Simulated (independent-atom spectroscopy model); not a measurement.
## X-ray reflectivity of MgF₂ / GaN

Calculated: specular X-ray reflectivity by Parratt recursion with Névot-Croce roughness and Henke factors; no beam divergence or background; θ is the grazing angle of incidence, not 2θ. Photon energy 17479.3 eV; layers from the top.

```csv
layer,density (g/cm³),thickness (nm),roughness of its top (nm)
MgF₂,3.1,43.5,0.21
GaN,6.15,substrate,0.38
```

```
θ (°)  log₁₀ R
 0.06     0.00
 0.07     0.00
 0.08     0.00
 0.09     0.00
  0.1     0.00
 0.11    -0.01
 0.12    -0.06
 0.13    -0.04
 0.14    -0.18
 0.15    -0.11
 0.16    -0.51
 0.17    -1.14
 0.18    -0.93
 0.19    -1.27
  0.2    -2.69
 0.21    -1.70
 0.22    -1.50
 0.23    -1.88
 0.24    -3.91
 0.25    -2.16
 0.26    -1.90
 0.27    -2.18
 0.28    -3.57
 0.29    -2.68
  0.3    -2.24
 0.31    -2.37
 0.32    -3.16
 0.33    -3.41
 0.34    -2.60
 0.35    -2.54
 0.36    -2.99
 0.37    -5.22
 0.38    -3.04
 0.39    -2.75
  0.4    -2.95
 0.41    -3.90
 0.42    -3.69
 0.43    -3.04
 0.44    -3.01
 0.45    -3.47
 0.46    -5.13
 0.47    -3.45
 0.48    -3.17
 0.49    -3.35
  0.5    -4.22
 0.51    -4.13
 0.52    -3.44
 0.53    -3.38
 0.54    -3.78
 0.55    -5.36
```

The reflectivity stays below one half from 0.16° on. Away from its ends the grid shows 10 minima deeper than 0.02 in log₁₀ R, and log₁₀ R is -5.4 at 0.55°.
